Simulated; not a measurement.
The relaxed structure here is a generated cell of Na: the first start was made by placing the elements on the sites of a structure type, and the end was not matched to a known phase here, so it may be hypothetical. Known forms of Na include space group No. 229.

One stationary structure of Na. Space group Ia-3d (No. 230). The numbers are results of r2SCAN (plane waves to 500 eV, PAW, scalar-relativistic), not measurements.

```cif
data_Na16
_chemical_formula_sum 'Na16'
_space_group_name_H-M_alt 'Ia-3d'
_space_group_IT_number 230
_space_group_name_Hall '-I 4bd 2c 3'
_cell_length_a 8.72217
_cell_length_b 8.72217
_cell_length_c 8.72217
_cell_angle_alpha 90.000
_cell_angle_beta 90.000
_cell_angle_gamma 90.000
loop_
_atom_site_label
_atom_site_type_symbol
_atom_site_symmetry_multiplicity
_atom_site_Wyckoff_symbol
_atom_site_fract_x
_atom_site_fract_y
_atom_site_fract_z
_atom_site_occupancy
Na1 Na 16 b 0.12500 0.12500 0.12500 1
```
(The calculation used a cell of 8 atoms; values per cell refer to that cell.)

```yaml
volume_per_atom: 41.47 Å³
density: 0.92 g/cm³
band_gap: zero (metallic)
Density of states at the Fermi level: about 0.42 states/eV/atom (0.05 eV Fermi–Dirac broadening, 8×8×8 k-mesh)
shortest_distances: Na–Na 3.08 Å
k-mesh: 8×8×8
```

No spin polarisation in the result.

The run could not lose the symmetry of its start, so the end can be a saddle point.
